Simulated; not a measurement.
The cell whose phonons are given is a generated cell of TiAu: the first start was made by placing the elements on the sites of a structure type, and the end was not matched to a known phase here, so it may be hypothetical.

Phonons of a relaxed structure of TiAu by density-functional perturbation theory (low response-accuracy setting, no LO–TO term) at Γ and zone-boundary points with q components 0 or ½ of the primitive reciprocal vectors. Computed with PBE (plane waves to 420 eV, PAW, scalar-relativistic). Γ-centred k-mesh 10×10×4, Fermi–Dirac smearing 0.05 eV. The values are rounded to 5 cm⁻¹; in metals and narrow-gap cells they move by 10 % and more with mesh and smearing.

```
TiAu
1.0
    4.25068     0.00000     0.00000
   -2.12534     3.68120     0.00000
    0.00000     0.00000    10.64009
Ti Au
4 4
Cartesian
  0.00000   0.00000   9.87711
  0.00000   0.00000   4.55706
  0.00000   2.45413   2.67863
  2.12534   1.22707   7.99868
  0.00000   0.00000   1.88065
  0.00000   0.00000   7.20070
  0.00000   2.45413   5.50708
  2.12534   1.22707   0.18703
```

Space group P6₃mc (No. 186).

```json
[
 {"q": "Γ", "wavenumbers (cm⁻¹; i marks imaginary)": "0 (×3), 35 (×2), 50 (×2), 65 (×2), 70, 105, 120, 140, 160, 185 (×2), 190 (×2), 235 (×4), 245, 255"},
 {"q": "M (½, 0, 0)", "wavenumbers (cm⁻¹; i marks imaginary)": "30i, 30, 35, 40, 45, 60 (×2), 70, 75, 85, 100, 105, 145, 150, 180, 185, 190, 200, 205 (×2), 225 (×2), 255, 260"},
 {"q": "A (0, 0, ½)", "wavenumbers (cm⁻¹; i marks imaginary)": "25 (×4), 55 (×2), 60 (×4), 110 (×2), 150 (×2), 190 (×4), 235 (×4), 250 (×2)"},
 {"q": "L (½, 0, ½)", "wavenumbers (cm⁻¹; i marks imaginary)": "5i (×2), 35 (×2), 55 (×2), 75 (×4), 100 (×2), 150 (×2), 180 (×2), 195 (×2), 205 (×2), 225 (×2), 260 (×2)"}
]
```

Task: What do these wavenumbers say about the structure?

Result: Weak imaginary modes at M (½, 0, 0) (30i cm⁻¹) and, barely, at L (½, 0, ½) (5i cm⁻¹). They hint at an instability but don't prove one: modes so soft may come from the k-mesh and smearing, and no lower structure confirms it here.

The phonons were computed without spin polarisation.
